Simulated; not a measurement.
RbCeTe₂ in space group R-3m (No. 166; Rb on 3b, Ce on 3a, Te on 6c), PBE (plane waves, PAW), all energies at zero smearing, with the estimated change up to a 700 eV cutoff added, with one set of potentials and settings (totals compare only within such a set). Cell of 4 atoms (1 Rb, 1 Ce, 2 Te): -23808.325 eV.

| element | reference phase | E (eV/atom) |
|---|---|---|
| Rb | Cmcm, 2 atoms in the cell | -3267.3525 |
| Ce | Fm-3m, 1 atoms in the cell | -6575.5970 |
| Te | P3_221, 3 atoms in the cell | -6979.9590 |

Formation energy per atom, worked out: (-23808.325 − 1×(-3267.3525) − 1×(-6575.5970) − 2×(-6979.9590))/4 = -1.364 eV/atom (-132 kJ per mol of atoms), at 0 K, without zero-point energy or fitted corrections.

The workflow started from a Materials Project entry (that database holds measured and hypothetical structures alike); the Crystallography Open Database files this formula in space group No. 166, but the cells were not matched. Whether it is the stable phase at ambient conditions was not checked. The cell was relaxed with PBE under the symmetry of its start; whether a distortion lowers the energy is not shown. The final state is ferromagnetic, chosen from 4 collinear starts compared on coarse meshes (ties went to the first, and starts can fall back to one state), not a proven ground state. The 4f shell is in the valence, and the state reached may lie above the lowest one. No Hubbard U is applied. The references are the lowest solids computed at this level, not always the standard phases. Spin–orbit coupling is left out wherever it is not named.

Potentials: the later of the program's two PAW sets.
